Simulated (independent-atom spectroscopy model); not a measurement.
# X-ray fluorescence of LiPrSn

Material: LiPrSn, density 5.717 g/cm³ (from a DFT-relaxed cell). Calculated with the Sherman equation for a thick sample under monochromatic light: primary fluorescence only, ideal detector. Only a fixed set of main lines is modelled (Kα, Kβ; from Sc Lℓ, Lη, Lα, Lβ1-4,6,15, Lγ1-3; from Gd Mα and Mβ, which are rough), and Siegbahn partners within 80 eV are merged at their weighted mean. Lines under 1 keV or 0.3 % are left out.

Input settings:

```yaml
task: "xrf"
elements: ["Li", "Pr", "Sn"]
counts: [1, 1, 1]
density: 5.717   # g/cm^3
photon_energy: 30.0   # keV
incidence_angle: 30   # deg
take_off_angle: 60   # deg
```

Conditions: 30 keV photons, incidence 30°, take-off 60° from the surface.

```csv
energy (keV),assignment,relative intensity,depth (μm)
3.443,"Sn Lα1,2",0.81,2.4
3.663,Sn Lβ1,0.48,2.8
5.031,"Pr Lα1,2",0.33,2.7
25.044,Sn Kα2,53.1,26
25.271,Sn Kα1,100.0,26
28.471,"Sn Kβ1,3",30.3,28
29.111,Sn Kβ2,5.7,29
```

The depth is the 1/e sampling depth of each line in this geometry.

No peak is listed for Li: its lines are not excited, lie outside the range or fall under the cut.
